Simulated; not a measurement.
hypothetical TaAs (CsCl type)

```
TaAs
1.0
    3.17812     0.00000     0.00000
    0.00000     3.17812     0.00000
    0.00000     0.00000     3.17812
Ta As
1 1
Cartesian
  0.00000   0.00000   0.00000
  1.58906   1.58906   1.58906
```

The slice is a {100} plane (indices of the conventional cell) through the point (0.000, 0.000, 0.000) (fractional), spanned by u = [100] and v = [010] in vectors of this cell: u (3.18 Å) and v (3.18 Å, at 90° to u). It covers one period; positions are fractions (u, v).

All values below come from PBEsol (plane waves to 420 eV, PAW, scalar-relativistic). k mesh 15×15×15. Inside the PAW spheres the values are not all-electron values, and peaks at nuclei hang on which shells count as valence. Spin-orbit coupling is left out, though Ta is heavy. TaAs is run without spin polarisation. TaAs was placed on the CsCl prototype; in this space group it isn't among the measured cells at hand, so it is a hypothetical phase, unless it forms under other conditions. TaAs was relaxed with its symmetry unable to fall.

Task: Sketch the valence electron density on this plane as a map.

Result: 
```
|@@@@@@%*+-:..   ..:-+*%@@@@@|
|@@@@@@%*=-:..   ..:-=*%@@@@@|
|@@@@@%#+=:..     ..:=+#%@@@@|
|@@@@%#*+-:..     ..:-+*#%@@@|
|@@@%#*+-:..       ..:-+*#%@@|
|%%%#*+=:..         ..:=+*#%%|
|#**++-::.           .::-++**|
|++==-:..             ..:-==+|
|---::..               ..::--|
|:::...                 ...::|
|.....                   ....|
|...                       ..|
|                            |
|                            |
|                            |
|...                       ..|
|.....                   ....|
|:::...                 ...::|
|---::..               ..::--|
|++==-:..             ..:-==+|
|#**++-::.           .::-++**|
|%%%#*+=:..         ..:=+*#%%|
|@@@%#*+-:..       ..:-+*#%@@|
|@@@@%#*+-:..     ..:-+*#%@@@|
|@@@@@%#+=:..     ..:=+#%@@@@|
|@@@@@@%*=-:..   ..:-=*%@@@@@|
|@@@@@@%*+-:..   ..:-+*%@@@@@|
|%@@@@@%#+-:..   ..:-+#%@@@@@|
```
Scale: ten equal steps from -0.73 (start of ' ') to 0.66 (end of '@'), in the order ' .:-=+*#%@'. Values: log₁₀ of the valence density in e/Å³. The map has 28 points along u (one character each, u = 0 at the left) and 28 along v (v = 0 in the bottom row). The scale is logarithmic, as a density can span decades between atoms and voids.
